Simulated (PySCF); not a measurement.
## What different calculations give for the cation H5GeSi+ (SMILES [SiH3][GeH2+], charge +1, run as a closed-shell singlet)

**Molecular properties.** Highest occupied level: -15.72 eV (CAM-B3LYP/def2-TZVPD, PySCF) [1]. Highest occupied level: -15.38 eV (M06-2X/def2-TZVPD, PySCF) [2]. Highest occupied level: -13.36 eV (PBE/def2-TZVPD, PySCF) [2]. Orbital gap: 7.54 eV (CAM-B3LYP/def2-TZVPD, PySCF) [1]. Orbital gap: 7.03 eV (M06-2X/def2-TZVPD, PySCF) [2]. Orbital gap: 3.24 eV (PBE/def2-TZVPD, PySCF) [2].

[1] gas phase, geometry PBE-D3(BJ)/def2-TZVP. [2] gas phase, geometry PBE0-D3(BJ)/def2-TZVP.

Read each number with its level of theory.
